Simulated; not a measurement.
CuCl (zinc blende, space group No. 216) at seven volumes, the unnamed program at the PBE level (PAW), scaled uniformly. One row is withheld.

| V (Å³/atom) | P (GPa) | gap on the k-mesh (eV) |
|---|---|---|
| 18.152 | 5.85 | 0.72 |
| 18.750 | 3.53 | 0.65 |
| 19.349 | 1.60 | 0.58 |
| 19.947 | 0.00 | 0.53 |
| 20.546 | -1.33 | 0.48 |
| 21.144 | ? | ? |
| 21.743 | -3.36 | 0.39 |

Fit the shown pressures and predict the withheld one.

P = (3/2)B₀(x^(7/2) − x^(5/2))[1 + (3/4)(B′ − 4)(x − 1)] with x = (V₀/V)^(2/3). Least squares on the six rows gives V₀ = 19.947 Å³/atom, B₀ = 48.6 GPa, B′ = 5.15. At V = 21.144, x = 0.9619 and P = -2.44 GPa. The run itself gave -2.44 GPa.

Do the same for the gap.

A parabola in y = ln(V/V₀) gives E_g = 0.53 + (-1.8)y + (2)y² eV; at y = 0.0583 that is 0.43 eV. The run gave 0.43 eV.

Space group F-43m (zinc blende). Symmetry was held in the PBE relaxation; phonons on a q-mesh show no instability. The run is not spin-polarised.

Potentials: the later of the program's two PAW sets.
